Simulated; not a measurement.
Te₂Pt in space group P-3m1 (No. 164; Te on 2d, Pt on 1a), the unnamed program at the PBE level (PAW), all energies at zero smearing, with the estimated change up to a 700 eV cutoff added, with one set of potentials and settings (totals compare only within such a set). Cell of 3 atoms (2 Te, 1 Pt): -26484.104 eV.

```json
[
 {"element": "Te", "reference phase": "P3_221, 3 atoms in the cell", "E (eV/atom)": "-6979.9590"},
 {"element": "Pt", "reference phase": "Fm-3m, 1 atoms in the cell", "E (eV/atom)": "-12523.0127"}
]
```

Formation energy per atom, worked out: (-26484.104 − 2×(-6979.9590) − 1×(-12523.0127))/3 = -0.391 eV/atom (-38 kJ per mol of atoms), at 0 K, without zero-point energy or fitted corrections.

Symmetry was held in the PBE relaxation. The run is not spin-polarised. A crystal of weakly bound layers computed without a dispersion correction: the cell and the soft elastic constants depend strongly on that. The references are the lowest solids computed at this level, not always the standard phases. Scalar-relativistic: spin–orbit coupling is off unless named, which matters more the heavier the elements.

Potentials: the later of the program's two PAW sets.
